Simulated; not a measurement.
MoN (rock salt)

```yaml
crystal:
  lattice:
    - [0.00000, 2.14636, 2.14636]
    - [2.14636, 0.00000, 2.14636]
    - [2.14636, 2.14636, 0.00000]
  atoms:
    - { symbol: N, position: [0.00000, 0.00000, 0.00000] }
    - { symbol: Mo, position: [0.50000, 0.50000, 0.50000] }
```

This relaxed cell (volume V₀) is scaled evenly in all directions, its shape held. Symmetry pins the atoms to their sites.

All values below come from PBEsol (plane waves to 420 eV, PAW, scalar-relativistic). k mesh 19×19×19 (Γ-centred), Fermi-Dirac smearing 0.05 eV. The energy includes the smearing's −TS. Compression counts positive. MoN is run without spin polarisation. MoN was placed on the rocksalt prototype; in this space group it isn't among the measured cells at hand, so whether it has been observed is unchecked; the measured ambient cells at hand have space group No. 186. MoN was relaxed with its symmetry unable to fall. The zero of ΔE is the relaxed starting cell. The last digit holds for this mesh only.

```tsv
V (Å³/atom)	ΔE (meV/atom)
8.899	133.9
9.064	89.9
9.229	55.7
9.394	30.3
9.558	13.1
9.723	3.2
9.888	0.0
10.053	3.0
10.218	11.6
10.382	25.3
10.547	43.7
10.712	66.3
10.877	withheld
```

Problem. Fit a third-order Birch-Murnaghan form (E₀, V₀, B₀, B₀′ free) to the given rows and predict ΔE at V = 10.877.

Solution. Least squares on the 12 given rows: ΔE = E₀ + (9V₀B₀/16)·y²·[2 + (B₀′ − 4)y], y = (V₀/V)^(2/3) − 1, with V₀ = 9.888 Å³/atom, B₀ = 358.0 GPa (160.2 GPa = 1 eV/Å³; the term in eV is multiplied by 1000), B₀′ = 4.46, E₀ = 0.03 meV/atom; root-mean-square residual 0.03 meV/atom. At 10.877 the fit gives 92.9 meV/atom; the calculation gives 92.8 meV/atom, so the extrapolation is off by 0.1 (+0.1 %). For the pressure the fit gives -27.6 GPa against the computed -27.6 GPa.

(Under strain, the slope of the energy per volume gives the stress and its curvature an elastic modulus.)
